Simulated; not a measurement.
The relaxed structure here is a generated cell of WS2: the first start was made by a random draw of sites in a space group, and the end was not matched to a known phase here, so it may be hypothetical. Known forms of WS2 include space group No. 194.

One stationary structure of WS₂. Space group P4/mmm (No. 123). All values below come from PBE (plane waves to 420 eV, PAW, scalar-relativistic).

```cif
data_S2W
_chemical_formula_sum 'S2 W1'
_space_group_name_H-M_alt 'P4/mmm'
_space_group_IT_number 123
_space_group_name_Hall '-P 4 2'
_cell_length_a 3.47362
_cell_length_b 3.47362
_cell_length_c 4.55559
_cell_angle_alpha 90.000
_cell_angle_beta 90.000
_cell_angle_gamma 90.000
loop_
_atom_site_label
_atom_site_type_symbol
_atom_site_symmetry_multiplicity
_atom_site_Wyckoff_symbol
_atom_site_fract_x
_atom_site_fract_y
_atom_site_fract_z
_atom_site_occupancy
S1 S 1 c 0.50000 0.50000 0.00000 1
S2 S 1 a 0.00000 0.00000 0.00000 1
W1 W 1 d 0.50000 0.50000 0.50000 1
```

- Volume per atom: 18.32 Å³
- Band gap: zero (metallic)
- Density of states at the Fermi level: about 0.95 states/eV/atom (0.05 eV Fermi–Dirac broadening, 13×13×10 k-mesh)
- Shortest distances: S–W 2.28 Å; S–S 2.46 Å; W–W 3.47 Å
- k-mesh: 13×13×10

No spin polarisation in the result. A magnetic state may lie lower.

The run could not lose the symmetry of its start, so the end can be a saddle point.

All atoms sit on sites fixed by symmetry, so only the cell could relax.
